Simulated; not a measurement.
Al (fcc (Cu type), space group No. 225) at seven volumes, plane-wave PAW PBEsol, scaled uniformly. One row is withheld.

```json
[
 {"V (Å³/atom)": "14.713", "P (GPa)": "9.69"},
 {"V (Å³/atom)": "15.198", "P (GPa)": "5.89"},
 {"V (Å³/atom)": "15.683", "P (GPa)": "2.69"},
 {"V (Å³/atom)": "16.168", "P (GPa)": "0.00"},
 {"V (Å³/atom)": "16.653", "P (GPa)": "-2.27"},
 {"V (Å³/atom)": "17.138", "P (GPa)": "?"},
 {"V (Å³/atom)": "17.623", "P (GPa)": "-5.82"}
]
```

Fit the shown pressures and predict the withheld one.

P = (3/2)B₀(x^(7/2) − x^(5/2))[1 + (3/4)(B′ − 4)(x − 1)] with x = (V₀/V)^(2/3). Least squares on the six rows gives V₀ = 16.168 Å³/atom, B₀ = 82.4 GPa, B′ = 4.65. At V = 17.138, x = 0.9619 and P = -4.19 GPa. The run itself gave -4.20 GPa.

Space group Fm-3m (fcc (Cu type)). The cell was relaxed with PBEsol under the symmetry of its start.

Potentials: the earlier of the program's two PAW sets. The files were generated under PBE; for other functionals the program regenerates the frozen cores, and for LDA and PBEsol the local potential too.
